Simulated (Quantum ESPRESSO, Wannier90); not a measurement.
Wannier functions of SnSe (Cmcm)

```xyz
4
Lattice="0.0000 0.0000 4.2599 -4.2707 0.0000 0.0000 2.1353 -6.0240 0.0000" Properties=species:S:1:pos:R:3 pbc="T T T"
Sn     0.0000    -1.5507    -1.0650
Sn     0.0000     1.5507     1.0650
Se    -2.1353     1.7678    -1.0650
Se     2.1353    -1.7678     1.0650
```

Cell from Materials Project (mp-2168), symmetrised, no further relaxation. COD (Crystallography Open Database) has the formula in 3 space groups, this one among them (matched by group alone). Method: PBEsol plane waves in Quantum ESPRESSO 7.5 (PseudoDojo norm-conserving files, 69 Ry, spinors with spin-orbit coupling), Bloch states on a 4×4×4 mesh through Γ, Wannier90 4.0.1. Density: 8×8×8 mesh, Gaussian smearing 0.01 Ry. With spin-orbit coupling a semilocal functional can close or falsely invert a small gap; the band order was not checked against a better method. The gap is small at this level and was sampled on the meshes and a path alone.

A tight-binding model is made by disentanglement and projection with no localisation steps (num_iter = 0), so the 32 orbitals stay atom-like: hydrogen-like Sn: s;p; Se: s;p, axes along x, y, z; frozen window up to 4.78 eV relative to the valence-band maximum. It follows pw.x to 14 meV rms for states up to 1.2 eV relative to the valence-band maximum. Matrix elements depend on this choice of orbitals and windows.

The 45 largest hoppings ⟨m,0|H|n,R⟩ between different sites (one of each Hermitian pair; signs follow the real orbitals' lobes; the list may end inside a set of equal values):

| m | n | R | distance of the centres (Å) | t (eV) | Im t (eV) |
|---|---|---|---|---|---|
| Se4 py↑ | Sn2 py↑ | 0 0 1 | 3.13 | 2.282 | 0.000 |
| Se4 py↓ | Sn2 py↓ | 0 0 1 | 3.13 | 2.282 | 0.000 |
| Sn1 py↓ | Se3 py↓ | 0 0 1 | 3.12 | 2.282 | 0.000 |
| Sn1 py↑ | Se3 py↑ | 0 0 1 | 3.12 | 2.282 | 0.000 |
| Se4 py↑ | Sn2 s↑ | 0 0 1 | 2.78 | 1.818 | 0.000 |
| Se4 py↓ | Sn2 s↓ | 0 0 1 | 2.78 | 1.818 | 0.000 |
| Sn1 s↓ | Se3 py↓ | 0 0 1 | 2.78 | -1.818 | 0.000 |
| Sn1 s↑ | Se3 py↑ | 0 0 1 | 2.78 | -1.818 | 0.000 |
| Sn1 py↑ | Se3 s↑ | 0 0 1 | 3.02 | 1.655 | 0.000 |
| Sn1 py↓ | Se3 s↓ | 0 0 1 | 3.02 | 1.655 | 0.000 |
| Se4 s↓ | Sn2 py↓ | 0 0 1 | 3.02 | -1.655 | 0.000 |
| Se4 s↑ | Sn2 py↑ | 0 0 1 | 3.02 | -1.655 | 0.000 |
| Se3 px↓ | Sn2 pz↓ | 0 1 0 | 3.01 | -1.163 | 0.000 |
| Sn2 pz↓ | Se3 px↓ | 1 0 0 | 3.04 | -1.163 | 0.000 |
| Se4 px↓ | Sn1 pz↓ | 0 0 0 | 3.04 | 1.163 | 0.000 |
| Se4 px↓ | Sn1 pz↓ | 1 -1 0 | 3.01 | 1.163 | 0.000 |
| Se3 px↑ | Sn2 pz↑ | 0 0 0 | 3.00 | 1.163 | 0.000 |
| Se4 px↑ | Sn1 pz↑ | 0 0 0 | 3.05 | 1.163 | 0.000 |
| Sn1 pz↑ | Se4 px↑ | 0 1 0 | 3.04 | -1.163 | 0.000 |
| Se3 px↑ | Sn2 pz↑ | 0 1 0 | 3.01 | -1.163 | 0.000 |
| Sn2 pz↑ | Se3 px↑ | 1 -1 0 | 3.05 | 1.163 | 0.000 |
| Se4 px↑ | Sn1 pz↑ | 1 -1 0 | 3.00 | 1.163 | 0.000 |
| Sn2 pz↑ | Se3 px↑ | 1 0 0 | 3.05 | -1.163 | 0.000 |
| Se4 px↑ | Sn1 pz↑ | 1 0 0 | 3.00 | -1.163 | 0.000 |
| Sn1 pz↓ | Se4 px↓ | 0 1 0 | 3.04 | -1.163 | 0.000 |
| Se4 px↓ | Sn1 pz↓ | 1 0 0 | 3.01 | -1.163 | 0.000 |
| Sn2 pz↓ | Se3 px↓ | 1 -1 0 | 3.04 | 1.163 | 0.000 |
| Se3 px↓ | Sn2 pz↓ | 0 0 0 | 3.01 | 1.163 | 0.000 |
| Se4 pz↓ | Sn1 px↓ | 1 0 0 | 3.03 | -1.132 | -0.002 |
| Sn1 px↓ | Se4 pz↓ | 0 1 0 | 3.03 | -1.132 | -0.002 |
| Se3 pz↓ | Sn2 px↓ | 0 0 0 | 3.03 | 1.132 | 0.002 |
| Se4 pz↑ | Sn1 px↑ | 0 0 0 | 3.03 | 1.132 | -0.002 |
| Sn1 px↑ | Se4 pz↑ | 0 1 0 | 3.03 | -1.132 | 0.002 |
| Se3 pz↑ | Sn2 px↑ | 0 1 0 | 3.03 | -1.132 | -0.002 |
| Se3 pz↓ | Sn2 px↓ | 0 1 0 | 3.03 | -1.132 | 0.002 |
| Sn2 px↑ | Se3 pz↑ | 1 -1 0 | 3.03 | 1.132 | -0.002 |
| Sn2 px↓ | Se3 pz↓ | 1 -1 0 | 3.03 | 1.132 | 0.002 |
| Se4 pz↑ | Sn1 px↑ | 1 -1 0 | 3.03 | 1.132 | 0.002 |
| Sn2 px↑ | Se3 pz↑ | 1 0 0 | 3.03 | -1.132 | -0.002 |
| Sn2 px↓ | Se3 pz↓ | 1 0 0 | 3.03 | -1.132 | 0.002 |
| Se4 pz↑ | Sn1 px↑ | 1 0 0 | 3.03 | -1.132 | 0.002 |
| Se3 pz↑ | Sn2 px↑ | 0 0 0 | 3.03 | 1.132 | -0.002 |
| Se4 pz↓ | Sn1 px↓ | 0 0 0 | 3.03 | 1.132 | 0.002 |
| Se4 pz↓ | Sn1 px↓ | 1 -1 0 | 3.03 | 1.132 | -0.002 |
| Se4 s↑ | Sn2 s↑ | 0 0 1 | 2.68 | -0.962 | 0.000 |
